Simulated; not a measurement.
BaTiS3 (P6_3cm), relaxed with PBE (plane waves, PAW): a = b = 11.778 Å, c = 5.929 Å, α = β = 90.00°, γ = 120.00°.

```
Item                             Value
-------------------------------  -----
gap (eV)                          0.29
ΔH_f (eV/atom)                   -1.70
electron conductivity mass (mₑ)   0.28
```

Task: The same phase is relaxed and computed with r²SCAN in the same code. What are the cell and these values now?

Result: a = b = 11.757 Å, c = 5.913 Å, α = β = 90.00°, γ = 120.00°.

* **gap (eV)**: 0.41
* **ΔH_f (eV/atom)**: -1.95
* **electron conductivity mass (mₑ)**: 0.33

Typed or built starts, not in the databases checked: BaTiS3, P6_3cm (Pearson symbol hP30). Began spin-polarised and lost the moments: BaTiS3, P6_3cm (Pearson symbol hP30) with PBE; BaTiS3, P6_3cm (Pearson symbol hP30) with r²SCAN. All cells were relaxed under the symmetry of their starts (and spin orders); stability against distortions was not tested throughout. Scalar-relativistic: spin–orbit coupling is off unless named, which matters more the heavier the elements.

Potentials: the later of the program's two PAW sets.

The program is a plane-wave DFT code.

Formation energies count from the lowest solids of the elements computed at the same level, not from gases.
